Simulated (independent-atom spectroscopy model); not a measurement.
**Ion backscattering of La₄FeAs₄Ru₃O₄**

Material: La₄FeAs₄Ru₃O₄, density 7.132 g/cm³ (from a DFT-relaxed cell). Calculated for a thin film: kinematic factor at the mean atomic weight, Rutherford cross section in the laboratory frame with L'Ecuyer screening, area = atoms × cross section. Energy loss, isotope splitting and nuclear resonances are left out, resolution is ideal, and atoms about as light as the ion give no peak.

Conditions: 2.3 MeV ⁴He ions, scattering angle 170°.

```csv
energy (keV),assignment,relative intensity,kinematic factor,cross section (b/sr)
834,O,1.8,0.3625,0.0560
1730,Fe,5.2,0.7520,0.663
1860,As,33.5,0.8087,1.07
1965,Ru,44.7,0.8545,1.91
2051,La,100.0,0.8919,3.20
```

Question: How do the shares of the listed intensity compare with the atomic fractions?

Answer: La: 54.0 % of the intensity, 25.0 % of the atoms; Ru: 24.2 % of the intensity, 18.8 % of the atoms; As: 18.1 % of the intensity, 25.0 % of the atoms; Fe: 2.8 % of the intensity, 6.2 % of the atoms; O: 0.9 % of the intensity, 25.0 % of the atoms. The Rutherford cross section grows roughly as Z².
